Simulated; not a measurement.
# Fields on a plane of LiC (space group Immm)

```xyz
4
Lattice="-1.8053 2.4111 2.6788 1.8053 -2.4111 2.6788 1.8053 2.4111 -2.6788" Properties=species:S:1:pos:R:3 pbc="T T T"
Li     0.0000     2.4111     1.2790
Li     1.8053     0.0000     1.3999
C      0.0000     4.1976     0.0000
C      0.0000     0.6247     0.0000
```

The slice is a (001) plane (indices of the conventional cell) through the point (0.871, 0.000, 0.871) (fractional), spanned by u = [011] and v = [101] in vectors of this cell: u (3.61 Å) and v (4.82 Å, at 90° to u). It covers one period; positions are fractions (u, v).

Atoms on it: C at (0.00, 0.00); C at (0.00, 0.26).

Computed with r2SCAN (plane waves to 500 eV, PAW, scalar-relativistic). k mesh 11×11×11. Inside the PAW spheres the values are not all-electron values, and peaks at nuclei hang on which shells count as valence. LiC was relaxed with its symmetry unable to fall.

```
|@@%%#*+=-::::-=+*#%%@|
|@@%%#*+=-::::-=+*#%%@|
|%%%#*+==-::::-==+*#%%|
|%%##*+=-::..::-=+*##%|
|##**+==-:....:-==+**#|
|**++==-:......:-==++*|
|+++==-::.    .::-==++|
|===--::..    ..::--==|
|----::..      ..::---|
|---::..        ..::--|
|---:::..      ..:::--|
|----::..      ..::---|
|====--:..    ..:--===|
|+++==-::..  ..::-==++|
|***++=-::....::-=++**|
|###*+==-:....:-==+*##|
|%%##*+=-::..::-=+*##%|
|@%%#**+=-::::-=+**#%%|
|@@%%#*+=-::::-=+*#%%@|
|@@%%#*+=--::--=+*#%%@|
|@@%%#*+=--::--=+*#%%@|
|@@@%#*+==-::-==+*#%@@|
|@@@%#*+==-::-==+*#%@@|
|@@@%#*+==-::-==+*#%@@|
|@@@%#*+==-::-==+*#%@@|
|@@@%#*+==-::-==+*#%@@|
|@@%%#*+=--::--=+*#%%@|
|@%%%#*+=--::--=+*#%%%|
```
Scale: ten equal steps from -1.95 (start of ' ') to 0.45 (end of '@'), in the order ' .:-=+*#%@'. Values: log₁₀ of the valence density in e/Å³. The map has 21 points along u (one character each, u = 0 at the left) and 28 along v (v = 0 in the bottom row). The scale is logarithmic, as a density can span decades between atoms and voids.

```
|xx::++########++--..    ..--++########++::|
|####%%%%%%%%##++--..    ..--++##%%%%%%%%##|
|@@@@@@@@@@%%##++--        --++##%%@@@@@@@@|
|@@@@@@@@@@%%##++::        ::++##%%@@@@@@@@|
|@@@@@@@@@@%%##==..        ..==##%%@@@@@@@@|
|@@@@@@@@%%%%**--..        ..--**%%%%@@@@@@|
|@@@@@@%%##**==::            ::==**##%%@@@@|
|******++==--..                ..--==++****|
|::::::....                        ....::::|
|                                          |
|                                          |
|------::::..                    ..::::----|
|######**++==::..            ..::==++**####|
|@@@@@@%%%%**==::            ::==**%%%%@@@@|
|@@@@@@@@@@%%**==..        ..==**%%@@@@@@@@|
|@@@@@@@@@@%%##++::        ::++##%%@@@@@@@@|
|@@@@@@@@@@%%##++::        ::++##%%@@@@@@@@|
|@@@@@@@@@@%%##++--        --++##%%@@@@@@@@|
|****##%%%%%%##++--..    ..--++##%%%%%%##**|
|xx..==**######++--..    ..--++######**==..|
|xxxx::++####**++--..    ..--++**####++::xx|
|::--++**####**++--..    ..--++**####**++--|
|####%%%%####**++--..    ..--++**####%%%%##|
|@@@@@@%%%%##**++--..    ..--++**##%%%%@@@@|
|@@%%%%%%%%##**++--..    ..--++**##%%%%%%%%|
|****########**++--..    ..--++**########**|
|xx::==**####**++--..    ..--++**####**==::|
|xxxx::++####**++--..    ..--++**####++::xx|
```
Scale: ten equal steps from 0.01 (start of ' ') to 0.96 (end of '@'), in the order ' .:-=+*#%@'. Values: electron localisation function (ELF). The map has 21 points along u (two characters each, u = 0 at the left) and 28 along v (v = 0 in the bottom row). Points within 0.2 Å of a nucleus are blanked (x), as the pseudised field means little there.

The density on the C–C line (1.25 Å) at its midpoint is 2.82 e/Å³. The ELF at that point is 0.9. ELF maximum in the middle third of the C–C line: 0.88, 0.6 Å from C. Character of the C–C contact (rough rule: ELF there above 0.7 covalent, below 0.2 ionic, polar between): shared-electron (covalent).
